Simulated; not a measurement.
## Calculated with an electronic-structure code: CuS, relaxation

The command:

```bash
dft run input.yaml --threads 2 --pin off --max-ram 4096MiB --backend cpu --events-out ev --progress --plain --runs-dir out
```

input.yaml:

```yaml
crystal:
  lattice:
    - [3.17199657, 2.98914073, -6.03048038]
    - [1.93411977, -2.98914073, 0.0]
    - [0.69624296, 2.98914073, 6.03048038]
  atoms:
    - { symbol: Cu, position: [0.0, 0.0, 0.0] }
    - { symbol: Cu, position: [0.5, 0.0, 0.5] }
    - { symbol: Cu, position: [0.25, 0.0, 0.75] }
    - { symbol: Cu, position: [0.75, 0.0, 0.25] }
    - { symbol: S, position: [0.035, 0.68, 0.285] }
    - { symbol: S, position: [0.535, 0.68, 0.785] }
    - { symbol: S, position: [0.465, 0.32, 0.215] }
    - { symbol: S, position: [0.965, 0.32, 0.715] }
kpoints:
  mp_grid: { grid: [3, 6, 4], shift: [0, 0, 0] }
magnetization:
  spin_polarized: true
scf:
  occupations: { method: fermi_dirac }
  lower_state_search: "off"
hamiltonian:
  pseudopotentials: { kind: paw }
  xc: r2scan
basis:
  ecutwfc: 500
  fft_grid_basis: typed
relax:
  max_steps: 40
  cell: { p_target: 0.0 }
  f_tol: 0.03
output:
  forces: true
  stress: true
  eigenvalues: true
  bader: true
  populations: true
  elf: true
  write_potential: true
  volumetric_format: npy
  dos:
    e_range: [-12, 8]
    de: 0.05
    projected: { site_lists: { Cu: [Cu], S: [S] } }
checkpoint:
  read: saved_state
```

Origin of the cell: a known structure type with other elements, at an estimated volume, so it need not be a known compound.

The smearing width isn't typed, so it takes its default of 0.1 eV.

The saved state is a converged single point of the same cell.

Steps («new basis» is an SCF on plane waves selected anew at the same cell):

| step | ΔF (meV/atom) | max force component (eV/Å) | P (GPa) | volume (Å³) | SCF iterations | step was |
| --- | --- | --- | --- | --- | --- | --- |
| 1 | 0.0 | 0.460 | -10.98 | 139.46 | 9 | accepted |
| 2 | -91.9 | 0.282 | -5.23 | 128.88 | 10 | accepted |
| 3 | -130.0 | 0.031 | 1.33 | 122.67 | 9 | accepted |
| 4 | -142.1 | 0.009 | 1.51 | 124.95 | 9 | accepted |
| 5 | -147.4 | 0.085 | 0.71 | 127.18 | 9 | accepted |
| 6 | -152.1 | 0.030 | 0.27 | 129.94 | 9 | accepted |
| 7 | -153.5 | 0.030 | -0.03 | 131.84 | 9 | accepted |
| 8 | -154.3 | 0.006 | 0.04 | 133.15 | 9 | accepted |
| 9 | -154.3 | 0.002 | -0.05 | 133.34 | 8 | accepted |
| 10 | -154.3 | 0.002 | 0.02 | 133.23 | 8 | accepted |
| 11 | -154.7 | 0.002 | 0.03 | 133.23 | 9 | new basis |
| 12 | -154.8 | 0.002 | -0.01 | 133.68 | 9 | accepted |
| 13 | -154.8 | 0.003 | -0.03 | 133.90 | 9 | accepted |
| 14 | -154.8 | 0.004 | -0.01 | 133.93 | 9 | accepted |
| 15 | -154.8 | 0.004 | -0.01 | 133.93 | 8 | new basis |

Step 1, with forces in eV/Å:

```xyz
8
Lattice="3.172 2.989 -6.030 1.934 -2.989 0.000 0.696 2.989 6.030" Properties=species:S:1:pos:R:3:forces:R:3 pbc="T T T" step=1
Cu    0.000    0.000    0.000    0.000    0.000    0.000
Cu    1.934    2.989    0.000    0.000    0.000    0.000
Cu    1.315    2.989    3.015    0.000    0.000    0.000
Cu    2.553    2.989   -3.015    0.000    0.000    0.000
S     1.625   -1.076    1.508    0.007   -0.460    0.017
S     3.559    1.913    1.508    0.007   -0.460    0.017
S     2.244    1.076   -1.508   -0.007    0.460   -0.017
S     4.178    4.065   -1.508   -0.007    0.460   -0.017
```

Step 2, with forces in eV/Å:

```xyz
8
Lattice="3.178 2.937 -5.779 1.909 -2.941 -0.017 0.630 2.938 5.744" Properties=species:S:1:pos:R:3:forces:R:3 pbc="T T T" step=2
Cu    0.000    0.000    0.000    0.000    0.000    0.000
Cu    1.904    2.937   -0.017    0.000    0.000    0.000
Cu    1.267    2.938    2.864    0.000    0.000    0.000
Cu    2.541    2.937   -2.898    0.000    0.000    0.000
S     1.589   -1.076    1.424    0.008   -0.282    0.014
S     3.493    1.861    1.406    0.008   -0.282    0.014
S     2.225    1.073   -1.458   -0.008    0.282   -0.014
S     4.129    4.010   -1.476   -0.008    0.282   -0.014
```

Step 3, with forces in eV/Å:

```xyz
8
Lattice="3.351 2.889 -5.632 1.926 -2.897 -0.065 0.482 2.891 5.500" Properties=species:S:1:pos:R:3:forces:R:3 pbc="T T T" step=3
Cu    0.000    0.000    0.000    0.000    0.000    0.000
Cu    1.916    2.890   -0.066    0.000    0.000    0.000
Cu    1.199    2.891    2.717    0.000    0.000    0.000
Cu    2.633    2.889   -2.849    0.000    0.000    0.000
S     1.564   -1.090    1.327   -0.006   -0.031   -0.003
S     3.481    1.800    1.261   -0.006   -0.031   -0.003
S     2.278    1.084   -1.459    0.006    0.031    0.003
S     4.194    3.974   -1.525    0.006    0.031    0.003
```

Step 4, with forces in eV/Å:

```xyz
8
Lattice="3.621 2.868 -5.662 2.000 -2.877 -0.114 0.354 2.871 5.432" Properties=species:S:1:pos:R:3:forces:R:3 pbc="T T T" step=4
Cu    0.000    0.000    0.000    0.000    0.000    0.000
Cu    1.988    2.869   -0.115    0.000    0.000    0.000
Cu    1.171    2.870    2.658    0.000    0.000    0.000
Cu    2.804    2.869   -2.888    0.000    0.000    0.000
S     1.587   -1.095    1.273   -0.007    0.009    0.002
S     3.574    1.774    1.158   -0.007    0.009    0.002
S     2.401    1.087   -1.502    0.007   -0.009   -0.002
S     4.388    3.957   -1.617    0.007   -0.009   -0.002
```

Step 5, with forces in eV/Å:

```xyz
8
Lattice="3.830 2.833 -5.721 2.094 -2.798 -0.110 0.330 2.746 5.409" Properties=species:S:1:pos:R:3:forces:R:3 pbc="T T T" step=5
Cu    0.000    0.000    0.000    0.000    0.000    0.000
Cu    2.080    2.789   -0.156    0.000    0.000    0.000
Cu    1.205    2.768    2.627    0.000    0.000    0.000
Cu    2.955    2.811   -2.938    0.000    0.000    0.000
S     1.615   -1.050    1.294    0.060   -0.068   -0.085
S     3.695    1.740    1.139    0.060   -0.068   -0.085
S     2.558    1.041   -1.560   -0.060    0.068    0.085
S     4.638    3.830   -1.716   -0.060    0.068    0.085
```

Step 6, with forces in eV/Å:

```xyz
8
Lattice="4.020 2.771 -5.840 2.137 -2.764 -0.162 0.238 2.747 5.489" Properties=species:S:1:pos:R:3:forces:R:3 pbc="T T T" step=6
Cu    0.000    0.000    0.000    0.000    0.000    0.000
Cu    2.129    2.759   -0.175    0.000    0.000    0.000
Cu    1.184    2.753    2.657    0.000    0.000    0.000
Cu    3.074    2.765   -3.008    0.000    0.000    0.000
S     1.654   -1.049    1.253    0.005    0.009    0.030
S     3.783    1.710    1.078    0.005    0.009    0.030
S     2.612    1.044   -1.591   -0.005   -0.009   -0.030
S     4.741    3.803   -1.766   -0.005   -0.009   -0.030
```

Step 7, with forces in eV/Å:

```xyz
8
Lattice="4.148 2.767 -5.971 2.161 -2.739 -0.180 0.164 2.705 5.547" Properties=species:S:1:pos:R:3:forces:R:3 pbc="T T T" step=7
Cu    0.000    0.000    0.000    0.000    0.000    0.000
Cu    2.156    2.736   -0.212    0.000    0.000    0.000
Cu    1.160    2.720    2.668    0.000    0.000    0.000
Cu    3.152    2.752   -3.092    0.000    0.000    0.000
S     1.642   -1.060    1.263    0.009    0.030   -0.002
S     3.798    1.676    1.052    0.009    0.030   -0.002
S     2.674    1.057   -1.655   -0.009   -0.030    0.002
S     4.830    3.793   -1.867   -0.009   -0.030    0.002
```

Step 15, with forces in eV/Å:

```xyz
8
Lattice="4.371 2.704 -6.186 2.212 -2.671 -0.222 0.035 2.627 5.662" Properties=species:S:1:pos:R:3:forces:R:3 pbc="T T T" step=15
Cu    0.000    0.000    0.000    0.000    0.000    0.000
Cu    2.203    2.665   -0.262    0.000    0.000    0.000
Cu    1.119    2.646    2.700    0.000    0.000    0.000
Cu    3.287    2.684   -3.224    0.000    0.000    0.000
S     1.645   -1.045    1.262    0.002   -0.002    0.004
S     3.848    1.620    1.000    0.002   -0.002    0.004
S     2.769    1.039   -1.746   -0.002    0.002   -0.004
S     4.972    3.705   -2.008   -0.002    0.002   -0.004
```

| Property | Result |
| --- | --- |
| Free energy lowered by | 154.8 meV/atom |
| Volume change | -3.96 % |
| Final pressure | -0.01 GPa |
| Relaxation steps listed | 15 |
| Formation energy (elements under the same functional, gases as molecules, uncorrected) | -0.215 eV/atom |

Caveats: no moments, though an odd count or open d shells may carry them; spin is on but no moment was typed; the k mesh is coarse if the cell is a metal; the relaxation held the start's symmetry, so the end may be a saddle point.

Time: 2.9 min on 2 threads of AMD EPYC 9R45 96-Core Processor (Zen 5), with other jobs on the host, peak memory 1.2 GiB, from a saved density.
